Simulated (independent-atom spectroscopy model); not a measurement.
**Ion backscattering of PrLuSe₃**

Material: PrLuSe₃, density 7.151 g/cm³ (from a cell in the Crystallography Open Database). Simulated ion backscattering from a thin film (Rutherford cross sections with L'Ecuyer screening, mean atomic weights, no energy loss or resonances); ideal resolution, and atoms about as light as the ion give no peak.

Conditions: 2 MeV ⁴He ions, scattering angle 120°.

| energy (keV) | assignment | relative intensity | kinematic factor | cross section (b/sr) |
| --- | --- | --- | --- | --- |
| 1718 | Se | 69.3 | 0.8588 | 2.64 |
| 1837 | Pr | 69.3 | 0.9183 | 7.92 |
| 1867 | Lu | 100.0 | 0.9337 | 11.4 |
